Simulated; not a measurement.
Q: Each is relaxed and computed with DFT-PBEsol with PAW potentials. Which is the only one with a gap?
(A) CuH, P6_3mc (Cu on 2b, H on 2b)
(B) MnCuAs, P4/nmm (Mn on 2c, Cu on 2b, As on 2c)
(C) Ni2H, P-3m1 (Ni on 2d, H on 1a)
(D) LuH2, fluorite

A: A, CuH, P6_3mc (Cu on 2b, H on 2b). CuH: gap 0.56 eV (indirect); Ni2H: metal; LuH2: metal; MnCuAs: metal. Spin orders computed, not proven ground states: Ni2H, P-3m1 (Ni on 2d, H on 1a) ferromagnetic; MnCuAs, P4/nmm (Mn on 2c, Cu on 2b, As on 2c) antiferromagnetic. Standing as an ambient phase not checked: CuH, P6_3mc (Cu on 2b, H on 2b); Ni2H, P-3m1 (Ni on 2d, H on 1a); LuH2, fluorite; MnCuAs, P4/nmm (Mn on 2c, Cu on 2b, As on 2c). All cells were relaxed under the symmetry of their starts (and spin orders); stability against distortions was not tested throughout. Rows with no word on spin ran without spin polarisation. Scalar-relativistic: spin–orbit coupling is off unless named, which matters more the heavier the elements.

Potentials: the later of the program's two PAW sets.
